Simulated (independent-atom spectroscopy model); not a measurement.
X-ray reflectivity of HfN / GaN

Model calculation of the specular X-ray reflectivity by Parratt recursion with Névot-Croce roughness and Henke factors; no beam divergence or background; θ is the grazing angle of incidence, not 2θ. Photon energy 8047.8 eV; layers from the top.

```
layer  density (g/cm³)  thickness (nm)  roughness of its top (nm)
  HfN            13.77             3.3                       0.29
  GaN             6.15       substrate                       0.61
```

(θ (°), log₁₀ R): (0.100, -0.01), (0.150, -0.02), (0.200, -0.03), (0.250, -0.04), (0.300, -0.07), (0.350, -0.28), (0.400, -0.53), (0.450, -0.71), (0.500, -0.86), (0.550, -1.00), (0.600, -1.14), (0.650, -1.27), (0.700, -1.41), (0.750, -1.55), (0.800, -1.68), (0.850, -1.82), (0.900, -1.97), (0.950, -2.12), (1.000, -2.28), (1.050, -2.44), (1.100, -2.60), (1.150, -2.77), (1.200, -2.94), (1.250, -3.10), (1.300, -3.26), (1.350, -3.38), (1.400, -3.48), (1.450, -3.54), (1.500, -3.58), (1.550, -3.60), (1.600, -3.61), (1.650, -3.62), (1.700, -3.64), (1.750, -3.66), (1.800, -3.69), (1.850, -3.72), (1.900, -3.76), (1.950, -3.81), (2.000, -3.86), (2.050, -3.93)

The reflectivity stays below one half from 0.4° on. Away from its ends the grid shows no minima deeper than 0.02 in log₁₀ R, and log₁₀ R is -3.9 at 2.05°.
